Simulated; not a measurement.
**Question.** Each is relaxed and computed with LDA (plane waves, PAW). Which is the only one with a gap?
A) NbAs, I4_1md (Nb on 4a, As on 4a)
B) BaCu4As2, R-3m (Cu on 6c, Cu on 6c, Ba on 3a, As on 6c)
C) GaAs, zinc blende
D) Ta5As4, I4/m (Ta on 2a, As on 8h, Ta on 8h)

**Answer.** C, GaAs, zinc blende. GaAs: gap 0.49 eV (direct); NbAs: metal; BaCu4As2: metal; Ta5As4: metal. Standing as an ambient phase not checked: BaCu4As2, R-3m (Cu on 6c, Cu on 6c, Ba on 3a, As on 6c); Ta5As4, I4/m (Ta on 2a, As on 8h, Ta on 8h). All cells were relaxed under the symmetry of their starts (and spin orders); stability against distortions was not tested throughout. Rows with no word on spin ran without spin polarisation. Scalar-relativistic: spin–orbit coupling is off unless named, which matters more the heavier the elements.

Potentials: the later of the program's two PAW sets.
